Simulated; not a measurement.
HfS3 (P2_1/m), relaxed with r²SCAN (plane waves, PAW): a = 5.142 Å, b = 3.609 Å, c = 9.224 Å, α = γ = 90.00°, β = 97.45°.

```
Item            Value
--------------  -----
gap (eV)         1.48
ΔH_f (eV/atom)  -1.37
```

Question: The same phase is relaxed and computed with PBE in the same code. What are the cell and these values now?

Answer: a = 5.1541 Å, b = 3.6187 Å, c = 9.9039 Å, α = 90.00°, β = 95.27°, γ = 90.00°.

- gap (eV) = 1.12
- ΔH_f (eV/atom) = -1.19

Standing as an ambient phase not checked: HfS3, P2_1/m (Hf on 2e, S on 2e, S on 2e, S on 2e). Weakly bound layers, chains or molecules computed without a dispersion correction, so cells and soft constants are ill determined: HfS3, P2_1/m (Hf on 2e, S on 2e, S on 2e, S on 2e) with r²SCAN; HfS3, P2_1/m (Hf on 2e, S on 2e, S on 2e, S on 2e) with PBE. All cells were relaxed under the symmetry of their starts (and spin orders); stability against distortions was not tested throughout. Rows with no word on spin ran without spin polarisation. Spin–orbit coupling is left out wherever it is not named.

Potentials: the later of the program's two PAW sets.

The program is a plane-wave DFT code.

Formation energies count from the lowest solids of the elements computed at the same level, not from gases.
